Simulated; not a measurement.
Here is the system:

SiRu:
```xyz
2
Lattice="2.9130 0.0000 0.0000 0.0000 2.9130 0.0000 0.0000 0.0000 2.9130" Properties=species:S:1:pos:R:3 pbc="T T T"
Si     1.4565     1.4565     1.4565
Ru     0.0000     0.0000     0.0000
```

This is the r²SCAN-relaxed structure.

Question: All from the unnamed program at the r²SCAN level (PAW), unless another level is named. Predict the electronic character.

Answer: metallic (no gap).

Question: What about the formation energy from the elements (no fitted shifts)?

Answer: -0.65 eV/atom.

Question: Give the gap with spin–orbit coupling.

Answer: none (metallic).

Space group Pm-3m (CsCl type). The first step of the workflow began from a Materials Project structure, measured or hypothetical; the Crystallography Open Database copy checked does not list it. Its standing as an ambient phase is unchecked. Symmetry was held in the r²SCAN relaxation; whether a distortion lowers the energy is not shown. No spin polarisation was allowed. The references are the lowest solids computed at this level, not always the standard phases. Spin–orbit coupling is left out wherever it is not named.

Potentials: the later of the program's two PAW sets.
